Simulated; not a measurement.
SrTe:
```
CELL_PARAMETERS angstrom
      0.00000     3.26288     3.26288
      3.26288     0.00000     3.26288
      3.26288     3.26288     0.00000
ATOMIC_POSITIONS crystal
  Sr 0.00000 0.00000 0.00000
  Te 0.50000 0.50000 0.50000
```

Relaxed with LDA.

Problem. Decompose the optical modes at the zone centre into irreducible representations, and say which are infrared and Raman allowed.

Solution. Point group m-3m: Γ_opt = T1u. Infrared: T1u. Raman: none.

Problem. Assign frequencies (DFPT, DFT-LDA with PAW potentials; without the LO–TO term).

Solution. T1u 125 cm⁻¹.

Space group Fm-3m (rock salt). Symmetry was held in the LDA relaxation; of distortions, only those at the zone centre were tested. Spin–orbit coupling is left out wherever it is not named.

Potentials: the later of the program's two PAW sets.
